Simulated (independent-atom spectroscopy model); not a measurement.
X-ray reflectivity of TiO₂ / CeO₂ / Bi₂Se₃ / Si

Model calculation of the specular X-ray reflectivity by Parratt recursion with Névot-Croce roughness and Henke factors; no beam divergence or background; θ is the grazing angle of incidence, not 2θ. Photon energy 8047.8 eV; layers from the top.

```csv
layer,density (g/cm³),thickness (nm),roughness of its top (nm)
TiO₂,3.93,2.1,0.13
CeO₂,6.44,2.01,0.59
Bi₂Se₃,6.32,16,0.67
Si,2.33,substrate,0.33
```

```
θ (°)  log₁₀ R
  0.1    -0.02
 0.15    -0.04
  0.2    -0.06
 0.25    -0.10
  0.3    -0.19
 0.35    -0.58
  0.4    -1.55
 0.45    -1.25
  0.5    -1.60
 0.55    -2.47
  0.6    -2.10
 0.65    -2.04
  0.7    -2.48
 0.75    -3.38
  0.8    -2.79
 0.85    -2.69
  0.9    -3.11
 0.95    -4.55
    1    -3.48
 1.05    -3.28
  1.1    -3.67
 1.15    -6.43
  1.2    -3.86
 1.25    -3.63
  1.3    -3.98
 1.35    -5.37
  1.4    -4.06
 1.45    -3.78
  1.5    -3.98
 1.55    -4.75
  1.6    -4.38
 1.65    -3.97
  1.7    -4.02
 1.75    -4.51
  1.8    -4.78
 1.85    -4.26
  1.9    -4.17
 1.95    -4.47
    2    -5.04
 2.05    -4.63
  2.1    -4.39
 2.15    -4.53
  2.2    -5.06
 2.25    -5.03
  2.3    -4.66
 2.35    -4.66
  2.4    -5.03
 2.45    -5.38
  2.5    -4.96
 2.55    -4.83
```

The reflectivity stays below one half from 0.35° on. Away from its ends the grid shows 11 minima deeper than 0.02 in log₁₀ R, and log₁₀ R is -4.8 at 2.55°.
